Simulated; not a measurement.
In plane-wave PAW PBE, Ca3SnO in the anti-perovskite structure (Pm-3m) relaxes to a = 4.844 Å. Sn has 12 nearest neighbours from 3.43 Å (cuboctahedral); O has 6 nearest neighbours from 2.42 Å (octahedral). Against the elements it lies at -1.62 eV/atom, with no fitted shifts.

Electronic character: no gap, with almost no states at the Fermi level (zero-gap or semimetallic).

The workflow started from a Materials Project entry (that database holds measured and hypothetical structures alike); the Crystallography Open Database files this formula in space group No. 221, but the cells were not matched. Whether it is the stable phase at ambient conditions was not checked. The PBE relaxation kept the symmetry of its start; whether a distortion lowers the energy is not shown. The references are the lowest solids computed at this level, not always the standard phases (solids in place of the gases). Scalar-relativistic: spin–orbit coupling is off unless named, which matters more the heavier the elements.

Potentials: the later of the program's two PAW sets.
